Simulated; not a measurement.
Problem. BaHCl in space group P4/nmm (No. 129; Cl on 2c, Ba on 2c, H on 2a) is relaxed with the unnamed program at the PBE level (PAW). What lattice parameters of the conventional cell result?

Solution. a = 4.418 Å, c = 7.267 Å.

Problem. Give the free coordinates with the occupied sites.

Solution. In one choice of origin and axes:

| atom | site | symmetry | x | y | z |
|---|---|---|---|---|---|
| Cl | 2c | 4mm | 0.0000 | 0.5000 | 0.3452 |
| Ba | 2c | 4mm | 0.5000 | 0.0000 | 0.2065 |
| H | 2a | -4m2 | 0.0000 | 0.0000 | 0.0000 |

Problem. Is it a metal or does it have a gap at this level?

Solution. A gap of 3.46 eV, direct.

The workflow started from an entry of the Crystallography Open Database (COD). Its standing as an ambient phase is unchecked. The PBE relaxation kept the symmetry of its start; its stability against distortions is not shown here. Scalar-relativistic: spin–orbit coupling is off unless named, which matters more the heavier the elements.

Potentials: the later of the program's two PAW sets.
